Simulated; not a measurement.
In PBEsol in a plane-wave PAW code, Si$_{2}$Mo in the orthorhombic phase (Fddd; Si on 16f, Mo on 8a) relaxes to a = 4.572 Å, b = 7.962 Å, c = 8.722 Å. Its formation energy from the elements is -0.53 eV/atom, with no fitted shifts.

Electronic character: metallic (no gap).

The bulk modulus is 211 GPa.

The start of the workflow was typed in or built on a structure type; neither database checked (COD, Materials Project) lists it. It is not the phase usual at ambient conditions (space group No. 139). The PBEsol relaxation kept the symmetry of its start; its stability against distortions is not shown here. The run is not spin-polarised. The references are the lowest solids computed at this level, not always the standard phases. Scalar-relativistic: spin–orbit coupling is off unless named, which matters more the heavier the elements.

Potentials: the earlier of the program's two PAW sets. The files were generated under PBE; for other functionals the program regenerates the frozen cores, and for LDA and PBEsol the local potential too.
